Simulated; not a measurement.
BN:
```yaml
crystal:
  lattice:
    - [4.80591, 0.00000, 0.00000]
    - [0.00000, 2.55988, 0.00000]
    - [0.00000, 0.00000, 4.25026]
  atoms:
    - { symbol: B, position: [0.15980, 0.25000, 0.40807] }
    - { symbol: B, position: [0.34020, 0.75000, 0.90807] }
    - { symbol: B, position: [0.84020, 0.75000, 0.59193] }
    - { symbol: B, position: [0.65980, 0.25000, 0.09193] }
    - { symbol: N, position: [0.82089, 0.25000, 0.39245] }
    - { symbol: N, position: [0.67911, 0.75000, 0.89245] }
    - { symbol: N, position: [0.17911, 0.75000, 0.60755] }
    - { symbol: N, position: [0.32089, 0.25000, 0.10755] }
```

x, y and z are the axes in which the lattice vectors are written.

Task: Give the high-frequency dielectric tensor and the Born effective charge tensors of the independent atoms from DFPT, LDA in a plane-wave PAW code.

Result: 
ε∞:
```
4.46  0.00  0.00
0.00  4.28  0.00
0.00  0.00  4.15
```
Z* of atom 1 (B), rows: field, columns: displacement, in e:
```
 2.04   0.00  -0.61
 0.00   1.95   0.00
-0.40   0.00   1.86
```
Z* of atom 5 (N), rows: field, columns: displacement, in e:
```
-2.04   0.00  -0.37
 0.00  -1.95   0.00
-0.35   0.00  -1.86
```

Space group Pnma. The start of the workflow was typed in or built on a structure type; the Crystallography Open Database copy checked does not list it. It is not the phase usual at ambient conditions (space group No. 186, 194, 216). Symmetry was held in the LDA relaxation; phonons on a q-mesh show no instability. The crystal is a three-dimensional network of fourfold-coordinated B and N.

Potentials: the later of the program's two PAW sets.
